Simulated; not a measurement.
Starting cell, CsSnBr$_{3}$ (cubic perovskite):

```
CsSnBr3
1.0
    5.76446     0.00000     0.00000
    0.00000     5.76446     0.00000
    0.00000     0.00000     5.76446
Cs Sn Br
1 1 3
Direct
  0.00000   0.00000   0.00000
  0.50000   0.50000   0.50000
  0.00000   0.50000   0.50000
  0.50000   0.50000   0.00000
  0.50000   0.00000   0.50000
```

In each cell atom 5 (Br, nearest neighbour Sn at 2.882 Å; its periodic images, 5.8 Å or more away, move with it) moves by s·(0.000, 1.000, 0.000) (towards the nearest neighbour), the rest being held.

Calculation: PBEsol (plane waves to 420 eV, PAW, scalar-relativistic). k mesh 5×5×5 (Γ-centred), Fermi-Dirac smearing 0.05 eV. This mesh misses the point R, where the small gap lies, and total energies aren't converged with it to 10 meV/cell, so the smallest ΔE and the fitted quadratic term may shift on a denser mesh. The energy includes the smearing's −TS. On this mesh the relaxed cell isn't quite at rest: it carries a pressure of -0.1 GPa (compression positive) at the zero of the scan. CsSnBr3 was placed on the cubic-perovskite prototype; in this space group it isn't among the measured cells at hand, so whether it has been observed is unchecked. CsSnBr3 was relaxed with its symmetry unable to fall. The PAW data are the program's earlier set. The zero of ΔE is the undisplaced structure.

```json
[
 {"s (Å)": "-0.580", "ΔE (meV/cell)": "756"},
 {"s (Å)": "-0.464", "ΔE (meV/cell)": "withheld"},
 {"s (Å)": "-0.348", "ΔE (meV/cell)": "149"},
 {"s (Å)": "-0.232", "ΔE (meV/cell)": "49"},
 {"s (Å)": "-0.116", "ΔE (meV/cell)": "10"},
 {"s (Å)": "0.000", "ΔE (meV/cell)": "0"},
 {"s (Å)": "0.116", "ΔE (meV/cell)": "10"},
 {"s (Å)": "0.232", "ΔE (meV/cell)": "49"},
 {"s (Å)": "0.348", "ΔE (meV/cell)": "149"},
 {"s (Å)": "0.464", "ΔE (meV/cell)": "withheld"},
 {"s (Å)": "0.580", "ΔE (meV/cell)": "756"}
]
```

**Question.** Fit an even polynomial form (powers 2, 4) to the given rows and predict ΔE at s = 0.464.

**Answer.** Least squares on the 9 given rows: ΔE = (658.1)·s² + (4724)·s⁴, in meV/cell with s in Å; root-mean-square residual 0.1 meV/cell. At 0.464 the fit gives 361 meV/cell; the calculation gives 359 meV/cell, so the interpolation is off by 2 (+0.6 %). The quadratic term alone would give 142 meV/cell.

(For displaced atoms, the force is minus the slope of the energy, and its curvature is a force constant, which sets phonon frequencies.)
